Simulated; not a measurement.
A starting guess for SiC:

```
CELL_PARAMETERS angstrom
      0.00000     2.02500     2.02500
      2.02500     0.00000     2.02500
      2.02500     2.02500     0.00000
ATOMIC_POSITIONS crystal
  Si 0.00000 0.00000 0.00000
  C  0.50000 0.50000 0.50000
```

Task: What pressure does PBE in a plane-wave PAW code find here?

Result: 1.3 GPa.

Task: Cell and atoms are relaxed under the start's symmetry. What changes?

Result: The volume grows by 0.6 % and the energy changes by 0 meV/atom; space group Fm-3m. Structure at the end of this first relaxation, on a 10×10×10 k-mesh:
```
CELL_PARAMETERS angstrom
      0.00000     2.02936     2.02936
      2.02936     0.00000     2.02936
      2.02936     2.02936     0.00000
ATOMIC_POSITIONS crystal
  Si 0.00000 0.00000 0.00000
  C  0.50000 0.50000 0.50000
```

This is a known high-pressure phase of the composition, computed here at zero pressure and temperature. The PBE relaxation kept the symmetry of its start; its stability against distortions is not shown here. Its formation energy is positive at this level, so at zero pressure this rocksalt phase is at best metastable.

Potentials: the earlier of the program's two PAW sets.
